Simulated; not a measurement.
MgO (space group P3m1)

Space group P3m1 (No. 156); a = b = 3.265 Å, c = 15.509 Å, α = β = 90.00°, γ = 120.00°

```csv
atom,site,symmetry,x,y,z
Mg,1b,3m.,0.3333,0.6667,0.3519
Mg,1b,3m.,0.3333,0.6667,0.0207
Mg,1c,3m.,0.6667,0.3333,0.1863
Mg,1c,3m.,0.6667,0.3333,0.5181
Mg,1c,3m.,0.6667,0.3333,0.8525
Mg,1a,3m.,0.0000,0.0000,0.6863
O,1b,3m.,0.3333,0.6667,0.1483
O,1b,3m.,0.3333,0.6667,0.4795
O,1c,3m.,0.6667,0.3333,0.9815
O,1c,3m.,0.6667,0.3333,0.3139
O,1c,3m.,0.6667,0.3333,0.6470
O,1a,3m.,0.0000,0.0000,0.8140
```

This relaxed cell (volume V₀) is scaled evenly in all directions, its shape held. The atoms relax within the cell's symmetry.

Calculation: PBEsol (plane waves to 420 eV, PAW, scalar-relativistic). k mesh 9×9×2 (Γ-centred), Fermi-Dirac smearing 0.05 eV. E stands for the smeared free energy. MgO was relaxed with its symmetry unable to fall. The relaxation of MgO began in Cm and ended in this group. This structure of MgO comes from the Materials Project and wasn't matched to a measured cell, so whether it has been observed is unchecked; the measured ambient cells at hand have space group No. 225. The zero of ΔE is the relaxed starting cell.

Problem. Estimate the ΔE (meV/atom) for V/V₀ = 0.840, 0.872, 0.904, 1.064, 1.128, 1.160.

Solution. 
```json
[
 {"V/V₀": "0.840", "ΔE (meV/atom)": "152.7"},
 {"V/V₀": "0.872", "ΔE (meV/atom)": "91.9"},
 {"V/V₀": "0.904", "ΔE (meV/atom)": "48.7"},
 {"V/V₀": "1.064", "ΔE (meV/atom)": "16.4"},
 {"V/V₀": "1.128", "ΔE (meV/atom)": "59.6"},
 {"V/V₀": "1.160", "ΔE (meV/atom)": "88.8"}
]
```

(Under strain, the slope of the energy per volume gives the stress and its curvature an elastic modulus.)
